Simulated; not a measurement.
## Zn₃P₂: competing structures

Method: DFT PBE, scalar-relativistic, plane waves, PAW. All cells share a 420 eV cutoff and Γ-centred k meshes spaced at most about 0.3 Å⁻¹ (about 0.25 or finer for metals, 2π included). No spin polarisation.

Formation energies are uncorrected and refer to the elements' standard structures at the same level. The references include black phosphorus.

Temperature and zero-point effects are left out. Larger cells and other orderings weren't all tried, so the list isn't exhaustive. The k mesh leaves some 4 meV/atom of noise in the energy of each metallic cell. Weakly bound directions are ill-defined at this level, which has no dispersion term (R-3m), and this can change margins and order among such cells. Kohn–Sham gaps at this level usually fall short of measured ones. The zero gap of R32, Pn-3m, P6/mmm may come from the functional, which often closes small gaps. The reference form of P is held partly by dispersion forces, which this level lacks.

Invented guesses and database cells were relaxed alike, and ends that match in structure were merged. ΔE counts from the first row. Coordination counts P atoms around Zn (those within 1.25 times the shortest such distance or 1.15 times the sum of covalent radii; a plus sign parts nearer from farther groups; the shortest distance is added where it is long for a bond; a slash parts the counts of unlike sites). The ends were matched against large subsets of the Crystallography Open Database and the Materials Project, so a missing match doesn't prove that a structure is unreported.

```
#                reached from                         type and space group  atoms  Å³/atom       coordination  ΔE (meV/atom)  gap on mesh (eV)                    in databases
1    a Materials Project cell                           P4_2/nmc (No. 137)     40     18.8         Zn 2+2/3+1              0              0.31  Materials Project, matches COD
2            Ni3S2 type (R32)                                R32 (No. 155)      5     17.9             Zn 2+2            116              0.00                        no match
3         In2Au3 type (P-3m1)  anti-La2O3 (A sesquioxide), P-3m1 (No. 164)      5     17.0  Zn 4/6 from 2.7 Å            125              0.00                        no match
4  a cell as deposited in COD                              Pn-3m (No. 224)     10     18.6               Zn 4            186              0.00                             COD
5                 random cell                                P4mm (No. 99)      5     18.5         Zn 2+2/1+4            188              0.00                        no match
6                 random cell                               R-3m (No. 166)      5     24.3               Zn 2            220              1.53                        no match
7         4-, 6-connected net                             P6/mmm (No. 191)      5     23.7               Zn 4            382              0.00                        no match
```

The lowest: Space group P4_2/nmc (No. 137), tetragonal, a = 8.112 Å, c = 11.446 Å. Zn on its first site is surrounded by 3 P at 2.38–2.41 Å and 1 P at 2.80 Å; around Zn on its second site lie 3 P at 2.37–2.40 Å and 1 P at 2.80 Å; Zn on its third site is surrounded by 2 P at 2.34 Å and 2 P at 2.62 Å; P on a site of symmetry 2mm has 4 Zn at 2.34–2.38 Å and 2 Zn at 2.80 Å; P on a second site of symmetry 2mm is surrounded by 4 Zn at 2.34–2.37 Å and 2 Zn at 2.80 Å; 1 more site not described. Its energy over the elements is −0.208 eV/atom. It is a structure that the Crystallography Open Database (COD) lists.

```cif
data_structure
_symmetry_space_group_name_H-M 'P4_2/nmc:1'
_symmetry_Int_Tables_number 137
_cell_length_a 8.1118
_cell_length_b 8.1118
_cell_length_c 11.4458
_cell_angle_alpha 90.000
_cell_angle_beta 90.000
_cell_angle_gamma 90.000
_cell_volume 753.15
loop_
_atom_site_label
_atom_site_type_symbol
_atom_site_symmetry_multiplicity
_atom_site_Wyckoff_symbol
_atom_site_fract_x
_atom_site_fract_y
_atom_site_fract_z
_atom_site_occupancy
Zn1 Zn 8 g 0.50000 0.71648 0.60628 1
Zn2 Zn 8 g 0.50000 0.78359 0.88571 1
Zn3 Zn 8 g 0.50000 0.74699 0.14848 1
P1 P 4 c 0.50000 0.50000 0.74628 1
P2 P 4 d 0.50000 0.00000 0.74617 1
P3 P 8 f 0.75413 0.75413 0.50000 1
```

The second: Space group R32 (No. 155), trigonal, a = 6.213 Å, c = 8.016 Å. Around Zn lie 2 P at 2.40 Å, 2 P at 2.62 Å and 4 Zn at 2.77–2.86 Å; around P lie 3 Zn at 2.40 Å and 3 Zn at 2.62 Å. Counting P atoms around Zn, the first has Zn 2+2/3+1 and the second has Zn 2+2. Cells relaxed within their symmetry can be saddle points. Some candidate types were left out of the draw beforehand, so a known form may be missing.
